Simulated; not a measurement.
Structure map: energy, volume and gap of polymorphs

A short materials screen. Relaxing one composition in several structure types shows which are competitive, which pressure would favour, and how volume and gap change with structure.

The reference row is YGe2, Al2Cu type, P4/mmm. Here "Al2Cu type" names only the starting structure (I4/mcm): the cell relaxed away from it to a different structure, P4/mmm, with flat square nets of Ge and Y between them. The reference is the lowest phase computed, which need not be the stable form in nature.

### Data

Levels of theory: energy: PBE, total energy at 0 K with the change to a 700 eV cutoff added (comparable within one formula alone); volume per atom: PBE, relaxed cell; gap: PBE; bulk modulus: PBE, equation-of-state fit.

Model: ΔE = E − E_ref; ΔV = V − V_ref; temperature scale ΔE/k_B = 11.605 K/meV × ΔE.

| crystal | E (eV/atom) | V (Å³/atom) | gap (eV) | B₀ (GPa) | ΔE (meV/atom) | ΔV (Å³/atom) | ΔE/k_B (K) |
|---|---|---|---|---|---|---|---|
| YGe2, Al2Cu type, P4/mmm, reference | −4146.709 | 23.54 | 0.00 | 66.1 | 0.0 | 0.00 | 0 |
| YGe2, MoSi2 or CaC2 type | −4146.609 | 21.25 | 0.00 | 68.7 | 100 | −2.29 | 1200 |
| YGe2, fluorite | −4146.329 | 25.75 | 0.00 | 52.2 | 380 | 2.21 | 4400 |
| YGe2, C54 type, Fddd | −4146.679 | 21.56 | 0.00 | 64.1 | 30.0 | −1.98 | 350 |

Model phases, started by placing the elements on a structure type or from a typed cell, with no claim that they are known: YGe2, Al2Cu type, P4/mmm; YGe2, MoSi2 or CaC2 type; YGe2, fluorite; YGe2, C54 type, Fddd. No gap (0.00) means none at this level, which can close a small real gap. Spin–orbit coupling is left out unless named.

### Worked example

For YGe2, fluorite, step by step:

1. ΔE = 1000 × (−4146.329 − (−4146.709)) = 380 meV/atom
2. ΔV = 25.75 − 23.54 = 2.21 Å³/atom
3. ΔE/k_B: 11.605 × 380 = 4400 K

### Result

In order of ΔE, lowest first: YGe2, Al2Cu type, P4/mmm (0.0 ± 5.0), YGe2, C54 type, Fddd (30.0 ± 5.0), YGe2, MoSi2 or CaC2 type (100 ± 5.0), YGe2, fluorite (380 ± 5.0). The ± follows from allowances picked for this note (energy 0.004 eV/atom, 3 meV/atom on the figure itself), carried to first order and added in quadrature, each row's own inputs moving alone; ≈ joins neighbours closer than their two ± added in quadrature.

Denser than the reference, so favoured by pressure; with fixed volumes the enthalpies cross at P ≈ 0.1602 ΔE/|ΔV|: YGe2, C54 type, Fddd 0.1602 × 30.0/1.98 = 2.4 GPa, YGe2, MoSi2 or CaC2 type 0.1602 × 100/2.29 = 7.0 GPa. Each is against the reference alone, so another phase may come first, and differences in compressibility move them.

### Caveats

Vibrational free energy is left out, and phases that were not computed could lie lower. Rows are a sample of the computed phases of this formula. Limits of the draw: a spread of over 30 meV/atom, none over 0.9 eV/atom above the reference, within 8 meV/atom of the lowest or within 3 meV/atom of a neighbour. As a rule kept out of such tables: 4f compounds, open-shell compounds run without a Hubbard term, cells found unstable in the tests at hand, cells close to a higher symmetry, and runs set to a pressure or over 12 % in volume from the crystal's fullest run.
